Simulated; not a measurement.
Ti:
```xyz
3
Lattice="4.5142 0.0000 0.0000 -2.2571 3.9094 0.0000 0.0000 0.0000 2.7990" Properties=species:S:1:pos:R:3 pbc="T T T"
Ti     0.0000     0.0000     0.0000
Ti     0.0000     2.6063     1.3995
Ti     2.2571     1.3031     1.3995
```

Relaxed with PBEsol.

### Question
Decompose the optical modes at the zone centre into irreducible representations, and say which are infrared and Raman allowed.

### Answer
Point group 6/mmm: Γ_opt = A2u + B1g + E1u + E2g. Infrared: A2u, E1u. Raman: E2g.

### Question
Assign frequencies (DFPT, PBEsol in a plane-wave PAW code).

### Answer
B1g 134, E1u 166, E2g 189, A2u 222 cm⁻¹.

Subscripts of B labels follow the axes of the standard setting.

Space group P6/mmm. This is a known high-pressure phase of the composition, computed here at zero pressure and temperature. The PBEsol relaxation kept the symmetry of its start; of distortions, only those at the zone centre were tested. The run is not spin-polarised. As this level gives no gap, phonon frequencies hold no LO–TO term and depend on the k-mesh and smearing (Fermi–Dirac, 0.1 eV here).

Potentials: the earlier of the program's two PAW sets. The files were generated under PBE; for other functionals the program regenerates the frozen cores, and for LDA and PBEsol the local potential too.
